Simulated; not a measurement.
YC:
Space group Fm-3m (No. 225); a = b = c = 5.032 Å, α = β = γ = 90.00°

| atom | site | symmetry | x | y | z |
|---|---|---|---|---|---|
| C | 4a | m-3m | 0.0000 | 0.0000 | 0.0000 |
| Y | 4b | m-3m | 0.5000 | 0.5000 | 0.5000 |
(The calculation used a cell of 2 atoms; values per cell refer to that cell.)

Relaxed with PBEsol.

Task: Which orbitals make up the states near the Fermi level at the PBEsol level (PAW)?

Result: Within 0.5 eV of the Fermi level: C 2p 64 %, Y 4d 33 %. Projections are on Löwdin-orthogonalised atomic valence shells; empty p or d shells of many metals are not among them.

Task: Tabulate the density of states.

Result: States/eV per cell of 2 atoms, in 0.25 eV bins, energy from the Fermi level.

| E (eV) | total | C 2p | Y 4d | C 2s |
|---|---|---|---|---|
| -7.85 | 2.14 | 0.01 | 0.49 | 1.42 |
| -7.60 | 1.41 | 0.00 | 0.25 | 1.02 |
| -7.35 | 0.50 | 0.00 | 0.05 | 0.41 |
| -7.10 | 0.05 | 0.00 | 0.00 | 0.05 |
| -6.85 | 0.00 | 0.00 | 0.00 | 0.00 |
| -6.60 | 0.00 | 0.00 | 0.00 | 0.00 |
| -6.35 | 0.00 | 0.00 | 0.00 | 0.00 |
| -6.10 | 0.00 | 0.00 | 0.00 | 0.00 |
| -5.85 | 0.00 | 0.00 | 0.00 | 0.00 |
| -5.60 | 0.00 | 0.00 | 0.00 | 0.00 |
| -5.35 | 0.00 | 0.00 | 0.00 | 0.00 |
| -5.10 | 0.00 | 0.00 | 0.00 | 0.00 |
| -4.85 | 0.00 | 0.00 | 0.00 | 0.00 |
| -4.60 | 0.00 | 0.00 | 0.00 | 0.00 |
| -4.35 | 0.00 | 0.00 | 0.00 | 0.00 |
| -4.10 | 0.00 | 0.00 | 0.00 | 0.00 |
| -3.85 | 0.00 | 0.00 | 0.00 | 0.00 |
| -3.60 | 0.00 | 0.00 | 0.00 | 0.00 |
| -3.35 | 0.01 | 0.00 | 0.00 | 0.00 |
| -3.10 | 0.17 | 0.08 | 0.07 | 0.00 |
| -2.85 | 0.34 | 0.17 | 0.13 | 0.01 |
| -2.60 | 0.55 | 0.28 | 0.19 | 0.01 |
| -2.35 | 0.95 | 0.50 | 0.31 | 0.02 |
| -2.10 | 1.15 | 0.64 | 0.35 | 0.02 |
| -1.85 | 1.23 | 0.71 | 0.34 | 0.02 |
| -1.60 | 1.17 | 0.71 | 0.29 | 0.02 |
| -1.35 | 0.82 | 0.51 | 0.20 | 0.02 |
| -1.10 | 1.01 | 0.64 | 0.29 | 0.01 |
| -0.85 | 3.96 | 2.51 | 1.26 | 0.04 |
| -0.60 | 4.56 | 2.87 | 1.48 | 0.03 |
| -0.35 | 2.55 | 1.58 | 0.88 | 0.02 |
| -0.10 | 1.77 | 1.12 | 0.60 | 0.01 |
| 0.15 | 1.36 | 0.89 | 0.43 | 0.01 |
| 0.40 | 1.06 | 0.72 | 0.30 | 0.01 |
| 0.65 | 0.80 | 0.60 | 0.17 | 0.00 |
| 0.90 | 0.36 | 0.28 | 0.07 | 0.00 |
| 1.15 | 0.20 | 0.15 | 0.05 | 0.00 |
| 1.40 | 0.18 | 0.10 | 0.07 | 0.00 |
| 1.65 | 0.18 | 0.07 | 0.10 | 0.00 |
| 1.90 | 0.23 | 0.08 | 0.15 | 0.00 |
| 2.15 | 0.29 | 0.09 | 0.19 | 0.00 |
| 2.40 | 0.35 | 0.10 | 0.24 | 0.00 |
| 2.65 | 0.41 | 0.11 | 0.29 | 0.00 |
| 2.90 | 0.48 | 0.12 | 0.35 | 0.00 |
| 3.15 | 0.56 | 0.12 | 0.41 | 0.01 |
| 3.40 | 0.66 | 0.13 | 0.50 | 0.01 |
| 3.65 | 0.73 | 0.14 | 0.55 | 0.01 |
| 3.90 | 0.79 | 0.15 | 0.59 | 0.01 |
| 4.15 | 0.84 | 0.16 | 0.62 | 0.01 |
| 4.40 | 0.93 | 0.17 | 0.69 | 0.01 |
| 4.65 | 0.94 | 0.16 | 0.71 | 0.02 |

The start of the workflow was typed in or built on a structure type; the Crystallography Open Database copy checked does not list it. Its standing as an ambient phase is unchecked. The cell was relaxed with PBEsol under the symmetry of its start; of distortions, only those at the zone centre were tested. The run is not spin-polarised. Scalar-relativistic: spin–orbit coupling is off unless named, which matters more the heavier the elements.

Potentials: the earlier of the program's two PAW sets. The files were generated under PBE; for other functionals the program regenerates the frozen cores, and for LDA and PBEsol the local potential too.
